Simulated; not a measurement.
MgS (wurtzite, P6_3mc) at seven volumes, r²SCAN (plane waves, PAW), shape and atoms relaxed at each. One row is withheld.

```csv
V (Å³/atom),P (GPa),gap on the k-mesh (eV)
20.640,6.77,4.60
21.321,4.17,4.46
22.001,1.94,4.31
22.681,0.00,4.15
23.362,-1.66,3.99
24.042,?,?
24.723,-4.33,3.72
```

Task: Fit the shown pressures and predict the withheld one.

Result: P = (3/2)B₀(x^(7/2) − x^(5/2))[1 + (3/4)(B′ − 4)(x − 1)] with x = (V₀/V)^(2/3). Least squares on the six rows gives V₀ = 22.683 Å³/atom, B₀ = 59.6 GPa, B′ = 3.93. At V = 24.042, x = 0.9620 and P = -3.09 GPa. The run itself gave -3.10 GPa.

Task: Do the same for the gap.

Result: A parabola in y = ln(V/V₀) gives E_g = 4.15 + (-5.0)y + (-1)y² eV; at y = 0.0582 that is 3.86 eV. The run gave 3.86 eV.

The workflow started from a Materials Project entry (that database holds measured and hypothetical structures alike); the Crystallography Open Database copy checked does not list it. COD files the formula under space group No. 225, so this cell is another polymorph or a model. Its standing as an ambient phase is unchecked. Symmetry was held in the r²SCAN relaxation; whether a distortion lowers the energy is not shown.

Potentials: the later of the program's two PAW sets.
